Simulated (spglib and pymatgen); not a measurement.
## InPd in Pm-3m

Space group Pm-3m (No. 221); a = 3.272 Å, b = 3.272 Å, c = 3.272 Å, α = 90.00°, β = 90.00°, γ = 90.00°

```tsv
atom	site	symmetry	x	y	z
In	1a	m-3m	0.0000	0.0000	0.0000
Pd	1b	m-3m	0.5000	0.5000	0.5000
```

All Pd atoms are moved by 0.15 Å along [010], the rest is kept.

Problem. Give the symmetry of the changed crystal and its independent sites.

Solution. Tetragonal, point group 4mm (order 8, from 48), Pearson symbol tP2. Sites in one of the equivalent settings:

Space group P4mm (No. 99); a = b = c = 3.2719 Å, α = β = γ = 90.00°

```
atom  site  symmetry       x       y       z
----  ----  --------  ------  ------  ------
In      1a       4mm  0.0000  0.0000  0.0000
Pd      1b       4mm  0.5000  0.5000  0.5458
```

Structure: Materials Project mp-21215, relaxed with DFT. (spglib and pymatgen; tolerance 0.01 Å.)
